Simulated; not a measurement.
Ni₂H:
```
CELL_PARAMETERS angstrom
      2.51726     0.00000     0.00000
     -1.25863     2.18001     0.00000
      0.00000     0.00000     4.18978
ATOMIC_POSITIONS crystal
  Ni 0.66667 0.33333 0.77342
  Ni 0.33333 0.66667 0.29213
  H  0.00000 0.00000 0.01844
```
The run is spin-polarised; directions of the spins, atom by atom: ↑ ↑ 0 (moments of about 0.18, 0.48 and 0 μB).

Relaxed with r²SCAN. Special points in fractions of this cell's reciprocal vectors: Γ (0.000, 0.000, 0.000); M (0.500, 0.000, 0.000); K (0.333, 0.333, 0.000); A (0.000, 0.000, 0.500); L (0.500, 0.000, 0.500); H (0.333, 0.333, 0.500).

Problem. List the band energies nearest the Fermi level at these points for r²SCAN (plane waves, PAW).

Solution. In eV from the Fermi level; about four levels below and three above (degenerate sets whole), none deeper than 8.9 eV; … stands for higher levels left out; points with the same levels are listed once.

| k | below | above |
|---|---|---|
| Γ ↑ | -1.57 -1.57 -0.70 -0.70 | 4.56 15.75 … |
| M ↑ | -2.09 -0.72 -0.52 -0.31 | 0.23 2.49 7.52 |
| K ↑ | -2.01 -0.97 -0.82 -0.78 | 1.51 4.34 4.34 |
| A ↑ | -1.04 -1.04 -0.88 -0.88 | 10.83 12.04 … |
| L ↑ | -1.11 -0.71 -0.32 0.00 | 0.50 5.54 5.67 |
| H ↑ | -2.01 -1.55 -0.86 -0.56 | 2.62 4.72 4.79 |
| Γ ↓ | -1.21 -1.21 -0.34 -0.34 | 4.93 15.71 … |
| M ↓ | -2.06 -1.55 -0.16 -0.07 | 0.17 0.84 2.80 |
| K ↓ | -1.53 -0.42 -0.32 -0.16 | 1.89 4.54 4.56 |
| A ↓ | -0.64 -0.64 -0.50 -0.50 | 10.97 12.10 … |
| L ↓ | -1.26 -1.16 -0.73 -0.05 | 0.15 0.39 0.71 |
| H ↓ | -2.43 -1.57 -1.14 -0.22 | 0.07 2.97 4.84 |

Space group P3m1. The workflow started from an entry of the Crystallography Open Database (COD), which files this formula under 2 space groups. Its standing as an ambient phase is unchecked. Symmetry was held in the r²SCAN relaxation; its stability against distortions is not shown here. Spin order of the final state: ferromagnetic, the only order run, not a proven ground state. Other orbital occupations within this spin state were not tried.

Potentials: the later of the program's two PAW sets.
